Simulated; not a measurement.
Zr (bcc (W type), space group No. 229), a = b = c = 3.521 Å, α = β = γ = 90.00°; the cell used has 1 atom.

Relaxed with PBEsol.

Problem. Which orbitals make up the states near the Fermi level in PBEsol (plane waves, PAW)?

Solution. Within 0.5 eV of the Fermi level: Zr 4d 88 %, Zr 5s 7 %. Projections are on Löwdin-orthogonalised atomic valence shells; empty p or d shells of many metals are not among them.

Problem. Tabulate the density of states.

Solution. States/eV per cell of 1 atom, in 0.25 eV bins, energy from the Fermi level.

```csv
E (eV),total,Zr 4d,Zr 5s,Zr 4p
-5.55,0.00,0.00,0.00,0.00
-5.30,0.03,0.00,0.03,0.00
-5.05,0.05,0.00,0.05,0.00
-4.80,0.07,0.00,0.06,0.00
-4.55,0.09,0.00,0.08,0.00
-4.30,0.11,0.00,0.10,0.00
-4.05,0.13,0.01,0.11,0.00
-3.80,0.16,0.01,0.13,0.01
-3.55,0.19,0.03,0.15,0.01
-3.30,0.24,0.05,0.18,0.01
-3.05,0.37,0.13,0.22,0.01
-2.80,0.87,0.53,0.30,0.02
-2.55,1.00,0.70,0.27,0.02
-2.30,1.12,0.84,0.24,0.02
-2.05,1.37,1.12,0.21,0.02
-1.80,1.46,1.23,0.18,0.03
-1.55,0.94,0.83,0.08,0.02
-1.30,0.58,0.53,0.03,0.01
-1.05,0.47,0.43,0.01,0.01
-0.80,2.00,1.92,0.01,0.03
-0.55,2.11,2.01,0.03,0.03
-0.30,1.52,1.41,0.05,0.02
-0.05,1.55,1.38,0.08,0.03
0.20,2.11,1.78,0.19,0.04
0.45,1.80,1.50,0.18,0.03
0.70,1.23,1.03,0.10,0.01
0.95,0.94,0.78,0.07,0.01
1.20,0.47,0.35,0.04,0.00
1.45,0.39,0.29,0.03,0.00
1.70,0.38,0.31,0.01,0.00
1.95,0.40,0.39,0.01,0.00
2.20,0.70,0.66,0.02,0.00
2.45,0.85,0.81,0.02,0.00
2.70,0.94,0.89,0.02,0.00
2.95,1.04,0.99,0.02,0.00
3.20,1.22,1.17,0.02,0.00
3.45,1.28,1.23,0.02,0.00
3.70,1.36,1.31,0.01,0.00
3.95,1.48,1.44,0.02,0.00
4.20,1.37,1.33,0.02,0.00
4.45,2.39,2.28,0.07,0.00
4.70,2.57,2.35,0.15,0.00
```

Space group Im-3m (bcc (W type)). This is a known high-temperature phase of the composition, computed here at zero pressure and temperature. The cell was relaxed with PBEsol under the symmetry of its start. At this level the phase is dynamically unstable (imaginary phonons). The run is not spin-polarised. Spin–orbit coupling is left out wherever it is not named.

Potentials: the earlier of the program's two PAW sets. The files were generated under PBE; for other functionals the program regenerates the frozen cores, and for LDA and PBEsol the local potential too.
